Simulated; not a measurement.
Al₄C₃:
```cif
data_C9Al12
_chemical_formula_sum 'Al12 C9'
_space_group_name_H-M_alt 'R-3m :H'
_space_group_IT_number 166
_space_group_name_Hall '-R 3 2"'
_cell_length_a 3.31184
_cell_length_b 3.31184
_cell_length_c 24.77139
_cell_angle_alpha 90.000
_cell_angle_beta 90.000
_cell_angle_gamma 120.000
loop_
_atom_site_label
_atom_site_type_symbol
_atom_site_symmetry_multiplicity
_atom_site_Wyckoff_symbol
_atom_site_fract_x
_atom_site_fract_y
_atom_site_fract_z
_atom_site_occupancy
Al1 Al 6 c 0.00000 0.00000 0.13003 1
Al2 Al 6 c 0.00000 0.00000 0.29354 1
C1 C 6 c 0.00000 0.00000 0.21668 1
C2 C 3 a 0.00000 0.00000 0.00000 1
```
(The calculation used a cell of 7 atoms; values per cell refer to that cell.)

Relaxed with LDA.

Give the optical modes at the zone centre with their infrared and Raman activity from DFPT, the unnamed program at the LDA level (PAW).

Transverse frequencies, without the LO–TO term; a row sums one degenerate level.

```
ω (cm⁻¹)  degeneracy  IR ((D/Å)²/amu)  Raman (Å⁴/amu)  activity  symmetry
--------  ----------  ---------------  --------------  --------  --------
171                2             2.00               0        IR        Eu
256                2             0.00              24     Raman        Eg
290                2             0.00             9.9     Raman        Eg
334                1            18.71               0        IR       A2u
355                1             0.00              63     Raman       A1g
437                2            80.67               0        IR        Eu
494                1             0.00             240     Raman       A1g
567                1            32.40               0        IR       A2u
730                1            46.31               0        IR       A2u
737                2             0.00              34     Raman        Eg
744                2            78.72               0        IR        Eu
877                1             0.00            1000     Raman       A1g
```

How high does the top mode go among those that the LO–TO term moves?

867 cm⁻¹ for q along x, 867 cm⁻¹ for q along y, 865 cm⁻¹ for q along z.

The first step of the workflow began from a Materials Project structure, measured or hypothetical; the Crystallography Open Database files this formula in space group No. 166, but the cells were not matched. Its standing as an ambient phase is unchecked. Symmetry was held in the LDA relaxation; whether a distortion lowers the energy is not shown.

Potentials: the later of the program's two PAW sets.
